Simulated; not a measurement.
K2O (anti-fluorite, Fm-3m), DFT-PBEsol with PAW potentials: ε∞ = 3.20, cell volume 63.57 Å³. Infrared-active transverse modes:

```json
[
 {"ω_TO (cm⁻¹)": "205.2", "oscillator strength S_xx (e²/amu)": "0.3014"}
]
```

Problem. Compute the static dielectric constant.

Solution. Each mode adds (4.921e7/V) S/ω²: 5.54. So ε0 = 8.74.

Problem. What LO frequency does the Lyddane–Sachs–Teller relation give?

Solution. ω_LO = ω_TO √(ε0/ε∞) = 339 cm⁻¹.

The cell was relaxed with PBEsol under the symmetry of its start; of distortions, only those at the zone centre were tested.

Potentials: the later of the program's two PAW sets.
